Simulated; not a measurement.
LaGe2Ru2 in space group I4/mmm (No. 139; La on 2a, Ge on 4e, Ru on 4d) at seven volumes, PBE (plane waves, PAW), shape and atoms relaxed at each. One row is withheld.

```
V (Å³/atom)  P (GPa)
-----------  -------
17.352         14.05
17.924          8.48
18.496          3.83
19.068          0.01
19.640         -3.12
20.212             ?
20.785         -7.70
```

**Question.** Fit the shown pressures and predict the withheld one.

**Answer.** P = (3/2)B₀(x^(7/2) − x^(5/2))[1 + (3/4)(B′ − 4)(x − 1)] with x = (V₀/V)^(2/3). Least squares on the six rows gives V₀ = 19.072 Å³/atom, B₀ = 114 GPa, B′ = 5.61. At V = 20.212, x = 0.9620 and P = -5.62 GPa. The run itself gave -5.66 GPa.

The first step of the workflow began from a Materials Project structure, measured or hypothetical; the Crystallography Open Database copy checked does not list it. Whether it is the stable phase at ambient conditions was not checked. The cell was relaxed with PBE under the symmetry of its start; of distortions, only those at the zone centre were tested. The run is not spin-polarised. Spin–orbit coupling is left out wherever it is not named.

Potentials: the later of the program's two PAW sets.
